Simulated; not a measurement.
CsCl:
```
CELL_PARAMETERS angstrom
      0.00000     3.50312     3.50312
      3.50312     0.00000     3.50312
      3.50312     3.50312     0.00000
ATOMIC_POSITIONS crystal
  Cs 0.00000 0.00000 0.00000
  Cl 0.50000 0.50000 0.50000
```

Relaxed with r²SCAN.

Give the optical modes at the zone centre with their infrared activity from DFPT, DFT-r²SCAN with PAW potentials.

Transverse frequencies, without the LO–TO term; a row sums one degenerate level.

```tsv
ω (cm⁻¹)	degeneracy	IR ((D/Å)²/amu)	activity	symmetry
100	3	3.74	IR	T1u
```

How high does the top mode go among those that the LO–TO term moves?

153 cm⁻¹ for q along x.

Space group Fm-3m (rock salt). The first step of the workflow began from a Materials Project structure, measured or hypothetical; the Crystallography Open Database files this formula in space group No. 225, but the cells were not matched. It is not the phase usual at ambient conditions (space group No. 221). The r²SCAN relaxation kept the symmetry of its start; its stability against distortions is not shown here. Spin–orbit coupling is left out wherever it is not named.

Potentials: the earlier of the program's two PAW sets.
